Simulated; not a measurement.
Level of theory: DFT PBE, scalar-relativistic, plane waves, PAW. All cells share a 420 eV cutoff and Γ-centred k meshes spaced at most about 0.3 Å⁻¹ (about 0.25 or finer for metals, 2π included). No spin polarisation in the final relaxations.

All energies are static (0 K, no zero-point motion). All come from trial cells, and lower structures may exist.

Question: Which of these relaxed structures of TaAlCu is the lowest in energy?
A.

```xyz
6
Lattice="2.6573 -4.5828 0.0000 2.6573 4.5828 0.0000 0.0000 0.0000 4.9133" Properties=species:S:1:pos:R:3 pbc="T T T"
Ta    2.6573    0.0000    2.4567
Ta    0.0000    0.0000    0.0000
Al    1.3286    2.2914    2.4567
Al    1.3286   -2.2914    2.4567
Cu    2.6573    0.0000    0.0000
Cu    0.0000    0.0000    2.4567
```

B.

```xyz
3
Lattice="2.7346 0.0000 0.0000 0.0000 2.7346 0.0000 0.0000 0.0000 6.5258" Properties=species:S:1:pos:R:3 pbc="T T T"
Ta    1.3673    1.3673    3.7691
Al    0.0000    0.0000    5.8574
Cu    1.3673    1.3673    1.1151
```

C.

```xyz
3
Lattice="3.5971 0.0000 0.0000 0.0000 3.5971 0.0000 0.0000 0.0000 4.5727" Properties=species:S:1:pos:R:3 pbc="T T T"
Ta    1.7986    1.7986    0.0000
Al    0.0000    0.0000    0.0000
Cu    0.0000    0.0000    2.2864
```

Answer: B. It has space group P4mm (No. 99); the next, A, with space group Cmmm (No. 65), lies 0.62 eV/atom higher. Counting all near atoms (those within 1.25 times the shortest distance at each site; a slash parts the counts of unlike sites), the lowest has Ta 9, Al 12, Cu 9 and the next has Ta 4/8, Al 6, Cu 4/8. Even the lowest lies +0.24 eV/atom against the elements.

Spin–orbit coupling, which can matter for Ta, is left out. Cells relaxed within their symmetry can be saddle points. Some types were kept out of the candidates beforehand, so the set may lack a known form.

Cost: 3 of the runs behind this (PBE cell relaxation; inputs of 3 to 6 atoms) took 92 s to 3 min of wall time each, on one thread of Intel Xeon at 2.7 GHz. Launch command: `dft run input.yaml --threads 1 --pin off --max-ram 2560MiB --backend cpu --events-out ev --progress --plain --runs-dir out`. The hosts were shared, and the program was a development build.
